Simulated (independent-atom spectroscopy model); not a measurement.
## Ion backscattering of Nb₆PtAu

Material: Nb₆PtAu, density 11.106 g/cm³ (from a DFT-relaxed cell). Simulated ion backscattering from a thin film (Rutherford cross sections with L'Ecuyer screening, mean atomic weights, no energy loss or resonances); ideal resolution, and atoms about as light as the ion give no peak.

Input settings:

```yaml
task: "rbs"
elements: ["Nb", "Pt", "Au"]
counts: [6, 1, 1]
density: 11.106   # g/cm^3
ion: "He"
ion_energy: 1.0   # MeV
scattering_angle: 150   # deg
```

Conditions: 1 MeV ⁴He ions, scattering angle 150°.

```tsv
energy (keV)	assignment	relative intensity	kinematic factor	cross section (b/sr)
851	Nb	100.0	0.8514	9.83
926	Pt	59.3	0.9263	35.0
927	Au	60.8	0.9270	35.9
```
